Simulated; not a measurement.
YSi2Ru2 in space group I4/mmm (No. 139; Y on 2a, Ru on 4d, Si on 4e) at seven volumes, PBE in a plane-wave PAW code, shape and atoms relaxed at each. One row is withheld.

```json
[
 {"V (Å³/atom)": "15.241", "P (GPa)": "17.79"},
 {"V (Å³/atom)": "15.743", "P (GPa)": "10.81"},
 {"V (Å³/atom)": "16.246", "P (GPa)": "4.93"},
 {"V (Å³/atom)": "16.748", "P (GPa)": "0.00"},
 {"V (Å³/atom)": "17.251", "P (GPa)": "-4.11"},
 {"V (Å³/atom)": "17.753", "P (GPa)": "-7.50"},
 {"V (Å³/atom)": "18.255", "P (GPa)": "?"}
]
```

### Question
Fit the shown pressures and predict the withheld one.

### Answer
P = (3/2)B₀(x^(7/2) − x^(5/2))[1 + (3/4)(B′ − 4)(x − 1)] with x = (V₀/V)^(2/3). Least squares on the six rows gives V₀ = 16.750 Å³/atom, B₀ = 149 GPa, B′ = 4.94. At V = 18.255, x = 0.9443 and P = -10.37 GPa. The run itself gave -10.20 GPa.

The workflow started from an entry of the Crystallography Open Database (COD). Whether it is the stable phase at ambient conditions was not checked. Symmetry was held in the PBE relaxation; whether a distortion lowers the energy is not shown. The run is not spin-polarised.

Potentials: the later of the program's two PAW sets.
